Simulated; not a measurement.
TiAl3-type RaGa3

The computed numbers are results of PBE, scalar-relativistic (no spin polarisation) in a plane-wave PAW code at 600 eV, Γ-centred 10×10×10 mesh, 0.05 eV Gaussian smearing; PAW files: the program's generated set soft_2.

```yaml
crystal:
  lattice:
    - [-2.68720, 2.68720, 3.78983]
    - [2.68720, -2.68720, 3.78983]
    - [2.68720, 2.68720, -3.78983]
  atoms:
    - { symbol: Ra, position: [0.00000, 0.00000, 0.00000] }
    - { symbol: Ga, position: [0.50000, 0.50000, 0.00000] }
    - { symbol: Ga, position: [0.75000, 0.25000, 0.50000] }
    - { symbol: Ga, position: [0.25000, 0.75000, 0.50000] }
```

The cell came from substitution into a structure type; no database entry of this phase was matched, which doesn't show that none exists.

The geometry was relaxed with PBE and stays fixed; the gap of the first row includes a band path, the others are on their meshes. A negative pressure means that the level wants a smaller cell.

| level | k-mesh | gap (eV) | P (GPa) | rough cost (core-min) |
| --- | --- | --- | --- | --- |
| PBE | 10×10×10 | metal | 0.0 | – |

Question: What do the gap and the pressure become under PBEsol (10×10×10)?

Answer: Gap zero (metallic), pressure -2.4 GPa; cost of the order of 2.1 core-minutes.

Question: And under LDA (10×10×10): gap, pressure?

Answer: Gap zero (metallic), pressure -3.5 GPa; cost of the order of 2 core-minutes.

**Why the levels differ.**

To first order a pressure P at this geometry moves the equilibrium volume by ΔV/V ≈ P/B0, with B0 = 30 GPa from PBE's equation of state: PBEsol −2.38/29.8 = −8.0 %, about 25.2 Å³/atom; LDA −3.52/29.8 = −11.8 %, about 24.1 Å³/atom (from 27.37). These are estimates, not relaxations, and those over 6 % overshoot where the cell shrinks, since it stiffens.

The pressures rise from LDA over PBEsol to PBE. The gradient terms favour an uneven density and so weaken the binding; PBEsol's are smaller than PBE's, and LDA has none.

No row holds spin–orbit coupling, which matters for elements this heavy.

Pressures are a third of the stress tensor's trace; costs are rough, on shared cores.
